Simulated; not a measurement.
A run. Input:

Input:
```yaml
crystal:
  lattice:
    - [2.6128363467, 0.0, 0.0]
    - [-1.3064181733, 2.2627826521, 0.0]
    - [0.0, 0.0, 9.8788230688]
  atoms:
    - { symbol: Si, position: [0.3333333333, 0.6666666667, 0.25] }
    - { symbol: Si, position: [0.6666666667, 0.3333333333, 0.75] }
    - { symbol: O, position: [0.3333333333, 0.6666666667, 0.6401636796] }
    - { symbol: O, position: [0.6666666667, 0.3333333333, 0.1401636796] }
    - { symbol: O, position: [0.6666666667, 0.3333333333, 0.3598363204] }
    - { symbol: O, position: [0.3333333333, 0.6666666667, 0.8598363204] }
kpoints:
  mp_grid: { grid: [12, 12, 3] }
hamiltonian:
  xc: pbe
  dispersion: d3bj
  pseudopotentials: { kind: paw }
scf:
  occupations: { method: fixed }
phonons:
  method: dfpt
  response_accuracy: low
  eigenvectors: true
  rigid_motions: translations
  dielectric: true
  raman: true
```

Output (shortened):

```
zone centre: on kpoints.mp_grid the ground state, and the responses unless they are solved on pairs of k-points, stand on 121 of the mesh's 432 k-points, …
Pseudopotentials: kind: paw
Pseudopotential: Si, paw, valence charge 4
Pseudopotential: O, paw, valence charge 6
Functional definition: PBE
Crystal: 6 atoms, lattice volume = 58.406 Å³
Basis set: ecut = 420 eV, 1155 PW (Γ), exchange–correlation on 36×36×144 points (8 copies of the dense FFT grid, shifted against one another)
Bands: 22, of which v1, the nominal top of the filled ones, is band 16 counted from 1 (15 counted from 0)
Symmetry: 24 space group operations
k-points: 121 of 432 (irreducible under 2 space group operations, time reversal used)
Initial wavefunctions: pseudopotential atomic-orbital guess
Eigensolver: davidson
Functional: x = pbe(κ = 0.804, μ = 0.2195149727645171), c = pbe(β = 0.06672455060314922)
all-band conjugate gradients solve this SCF's bands
SCF 1 converged in 9 iterations: F = -3542.796396 eV  dr2 = 1.78e-11
── the response to a field inside a basis, on 14×14×4 k-points: an SCF that follows is theirs, and a resumed run solves both again ──
Crystal: 6 atoms, lattice volume = 58.406 Å³
Bands: 17, of which v1, the nominal top of the filled ones, is band 16 counted from 1 (15 counted from 0)
k-points: 112 of 784 (irreducible under 8 space group operations)
Initial density: handed on by an earlier stage of this run
Initial wavefunctions: pseudopotential atomic-orbital guess (no wavefunctions were taken with the density)
Eigensolver: Dense (112 Hₖ)
all-band conjugate gradients don't solve this SCF's bands (scf.eigensolver.kind)
SCF 1 converged in 6 iterations: F = -3542.789054 eV  dr2 = 1.84e-11
SCF converged after 9 iterations
Free energy (F): -3542.796396 eV
Harris-Foulkes:  -3542.796396 eV  (|F-HF|=1.09e-11)
Internal energy: -3542.796396 eV  (E = F + TS)
E sigma→0 (E₀):  -3542.796396 eV
Fermi energy:    6.448132 eV
--- Per-component energies (eV) ---
  E_band       = -37.140862
  E_kinetic    = 802.786170
  E_local      = -1638.725208  (includes V_loc(G=0)·N_el)
  E_nonlocal   = 236.156626
  E_hartree    = 594.050408
  E_xc         = -410.755056
  E_vxc        = -477.713451  (∫ρ·V_xc dr)
  E_paw        = -1657.488431  (= ΣΔE_a)
  E_vpaw       = -147.755564  (= ΣTr[D̂ρ^β])
  E_aug_tail   = 0.009763  (compensation charges beyond the density's cutoff)
  E_ewald      = -1467.725360
  E_disp       = -1.105308  (pairwise vdW)
  E_smearing   =  0.000000  (= −TS)
  E_closure    = 0.000000  (closes the sum)
  Σ components = -3542.796396   (vs F -3542.796396, Δ=0.00e0)
--- Band table (eV; the first three rows and the last of 121) ---
  k-point 0: bands = ["-15.3096", "-15.2499", "-12.1414", "-11.9955", "-0.5583", "0.2257", "4.3647", "4.3647", "4.3865", "4.3865", "4.5540", "5.7399", "5.7399", "5.7701", "5.7701", "5.9392", "9.5792", "10.1664", "15.2388", "15.7784", "18.3518", "18.3518"]
  k-point 1: bands = ["-15.2950", "-15.2652", "-12.1049", "-12.0319", "-0.3873", "-0.0005", "4.3696", "4.3696", "4.3803", "4.3803", "4.9069", "5.5899", "5.7473", "5.7473", "5.7623", "5.7623", "9.7533", "10.0419", "15.3474", "15.6114", "18.3560", "18.3560"]
  k-point 2: bands = ["-15.1891", "-15.1302", "-12.0493", "-11.9064", "-0.4625", "0.2789", "3.6521", "3.7062", "4.2439", "4.2693", "4.6259", "5.2939", "5.3356", "5.6528", "5.6876", "5.9846", "10.1175", "10.6088", "15.6520", "16.1878", "17.3464", "17.3701"]
  k-point 120: bands = ["-12.9939", "-12.9798", "-10.4429", "-10.4149", "-1.9733", "-1.9653", "0.5952", "0.6173", "1.3105", "1.3172", "1.9552", "2.1286", "3.3027", "3.3456", "6.1252", "6.3391", "11.7997", "11.8342", "14.3806", "14.4186", "18.2406", "18.7937"]
  band table: 22 of 22 bands, residual norms ≤ 1.0e-3 eV
--- Phonons (Γ-DFPT): 4 representative perturbations + reference, on 121 of 432 k-points (Σ response iterations 12) ---
  k mesh reduced under 2 symmetry operations, with k and −k counted as one. Each operation leaves every solved perturbation unchanged …
  ASR residual: 1.135e-4 → 0.000e0 eV/Å²; symmetrization residual: 1.773e-5 eV/Å²
  pairwise dispersion correction: d3bj (s6 = 1.0, s8 = 0.7875, a1 = 0.4289, a2_bohr = 4.4407), with the weights of each atom's references fixed at the …
  ASR residual per site (eV/Å²): 3.97e-5 3.97e-5 1.14e-4 1.14e-4 1.14e-4 1.14e-4
  Γ frequencies (cm⁻¹): -272.26 -272.26 -266.20 -266.20 0.00 0.00 0.00 32.96 32.96 76.43 431.16 431.16 431.98 431.98 809.52 844.42 849.58 889.00
  ε∞ (high-frequency dielectric tensor):
        3.886338     0.000000     0.000000
        0.000000     3.886338     0.000000
        0.000000     0.000000     2.672544
  ε⁰ (static dielectric tensor): not given — an optical mode at Γ is not stable, and the ionic part, a sum over the modes at Γ, is formed only where all of …
  softest optical mode at Γ: -272.26 cm⁻¹; the repairs (sum rule, projections) moved no ω² at Γ by more than (2.71 cm⁻¹)²
  Born effective charges Z* (e; rows j = field, columns β = displacement):
    site 0:
         3.78162    0.00000    0.00000
         0.00000    3.78162    0.00000
         0.00000    0.00000    1.75797
    site 1:
         3.78162    0.00000    0.00000
         0.00000    3.78162    0.00000
         0.00000    0.00000    1.75797
    site 2:
        -1.89081    0.00000    0.00000
         0.00000   -1.89081    0.00000
         0.00000    0.00000   -0.87899
    site 3:
        -1.89081    0.00000    0.00000
         0.00000   -1.89081    0.00000
         0.00000    0.00000   -0.87899
    site 4:
        -1.89081    0.00000    0.00000
         0.00000   -1.89081    0.00000
         0.00000    0.00000   -0.87899
    site 5:
        -1.89081    0.00000    0.00000
         0.00000   -1.89081    0.00000
         0.00000    0.00000   -0.87899
  Z* charge neutrality: 3.114e-3 e pre-enforcement
  solved inside a basis spanned on kpoints, on 14×14×4 k-points: ε∞ is read to err by 1.1e-2, Z* by 1.4e-2 e (field_mesh: kpoints solves on kpoints) …
  Raman tensors (in the event stream and the table raman_tensors.tsv) …
  optical modes at Γ without the LO–TO term, one row a degenerate level:
      ω (cm⁻¹)  modes    IR ((D/Å)²/amu)  static Raman (Å⁴/amu)  depolarisation
       -272.26      2             0.0000                 0.0000               —
       -266.20      2             0.0000                 0.8768           0.750
         32.96      2             0.0000                 0.0038           0.750
         76.43      1             0.0000                 0.0000               —
        431.16      2            88.2332                 0.0000               —
        431.98      2             0.0000                10.6146           0.750
        809.52      1             9.5339                 0.0000               —
        844.42      1             0.0000                 0.0000               —
        849.58      1             0.0000               210.6404           0.004
        889.00      1             0.0000                 0.0000               —
  optical modes at Γ + LO–TO along q̂ = [1.0000, 0.0000, 0.0000]:
      ω (cm⁻¹)  modes    IR ((D/Å)²/amu)  static Raman (Å⁴/amu)  depolarisation
       -272.26      2             0.0000                 0.0000               —
       -266.20      2             0.0000                 0.8768           0.750
         32.96      2             0.0000                 0.0038           0.750
         76.43      1             0.0000                 0.0000               —
        431.16      1            44.1166                 0.0000               —
        431.98      2             0.0000                10.6146           0.750
        774.88      1            44.1166                 0.0000               —
        809.52      1             9.5339                 0.0000               —
        844.42      1             0.0000                 0.0000               —
        849.58      1             0.0000               210.6404           0.004
        889.00      1             0.0000                 0.0000               —
  optical modes at Γ + LO–TO along q̂ = [0.0000, 1.0000, 0.0000]:
      ω (cm⁻¹)  modes    IR ((D/Å)²/amu)  static Raman (Å⁴/amu)  depolarisation
       -272.26      2             0.0000                 0.0000               —
       -266.20      2             0.0000                 0.8768           0.750
         32.96      2             0.0000                 0.0038           0.750
         76.43      1             0.0000                 0.0000               —
        431.16      1            44.1166                 0.0000               —
        431.98      2             0.0000                10.6146           0.750
        774.88      1            44.1166                 0.0000               —
        809.52      1             9.5339                 0.0000               —
        844.42      1             0.0000                 0.0000               —
        849.58      1             0.0000               210.6404           0.004
        889.00      1             0.0000                 0.0000               —
  optical modes at Γ + LO–TO along q̂ = [0.0000, 0.0000, 1.0000]:
      ω (cm⁻¹)  modes    IR ((D/Å)²/amu)  static Raman (Å⁴/amu)  depolarisation
       -272.26      2             0.0000                 0.0000               —
       -266.20      2             0.0000                 0.8768           0.750
         32.96      2             0.0000                 0.0038           0.750
         76.43      1             0.0000                 0.0000               —
        431.16      2            88.2332                 0.0000               —
        431.98      2             0.0000                10.6146           0.750
        844.42      1             0.0000                 0.0000               —
        849.58      1             0.0000               210.6404           0.004
        886.34      1             9.5339                 0.0000               —
        889.00      1             0.0000                 0.0000               —
```

Cost: around 5 core-minutes (rough) on shared cores.

Space group P6_3/mmc. The cell is a constructed one: a structure type filled with these elements; the Crystallography Open Database files this formula in space group No. 194, but the cells were not matched. It is not the phase usual at ambient conditions (space group No. 92, 152, 154). Symmetry was held in the PBE+D3(BJ) relaxation. At this level the phase is dynamically unstable (imaginary phonons). The volume moved by 33 % from the start of the relaxation.

Potentials: the later of the program's two PAW sets.

The program is a plane-wave DFT code.
